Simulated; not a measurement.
Relaxed-ion elastic tensor of In (diamond, space group No. 227) in GPa (Voigt order), PBEsol (plane waves, PAW); density 5.39 g/cm³, 35.38 Å³ per atom.

|  | 1 | 2 | 3 | 4 | 5 | 6 |
|---|---|---|---|---|---|---|
| 1 | 19.7 | 31.8 | 31.8 | 0.0 | 0.0 | 0.0 |
| 2 | 31.8 | 19.7 | 31.8 | 0.0 | 0.0 | 0.0 |
| 3 | 31.8 | 31.8 | 19.7 | 0.0 | 0.0 | 0.0 |
| 4 | 0.0 | 0.0 | 0.0 | -14.4 | 0.0 | 0.0 |
| 5 | 0.0 | 0.0 | 0.0 | 0.0 | -14.4 | 0.0 |
| 6 | 0.0 | 0.0 | 0.0 | 0.0 | 0.0 | -14.4 |

Q: Is the crystal mechanically stable?

A: No: the smallest eigenvalue of C is -14.4 GPa.

Space group Fd-3m (diamond). The start of the workflow was typed in or built on a structure type; neither database checked (COD, Materials Project) lists it. It is not the phase usual at ambient conditions (space group No. 139). The cell was relaxed with PBEsol under the symmetry of its start. At this level the phase is mechanically unstable. The volume moved by -16 % from the start of the relaxation. As this level gives no gap, shear constants depend on the k-mesh and smearing (Fermi–Dirac, 0.1 eV here).

Potentials: the earlier of the program's two PAW sets. The files were generated under PBE; for other functionals the program regenerates the frozen cores, and for LDA and PBEsol the local potential too.
